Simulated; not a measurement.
TiFe (CsCl type, Pm-3m) at seven volumes, plane-wave PAW PBE, scaled uniformly. One row is withheld.

```csv
V (Å³/atom),P (GPa)
11.733,21.95
12.119,13.50
12.506,?
12.893,0.00
13.280,-5.36
13.667,-9.95
14.053,-13.88
```

**Question.** Fit the shown pressures and predict the withheld one.

**Answer.** P = (3/2)B₀(x^(7/2) − x^(5/2))[1 + (3/4)(B′ − 4)(x − 1)] with x = (V₀/V)^(2/3). Least squares on the six rows gives V₀ = 12.893 Å³/atom, B₀ = 192 GPa, B′ = 4.08. At V = 12.506, x = 1.0205 and P = 6.23 GPa. The run itself gave 6.24 GPa.

The workflow started from an entry of the Crystallography Open Database (COD). Its standing as an ambient phase is unchecked. The cell was relaxed with PBE under the symmetry of its start; its stability against distortions is not shown here. The workflow began spin-polarised and lost its moments.

Potentials: the later of the program's two PAW sets.
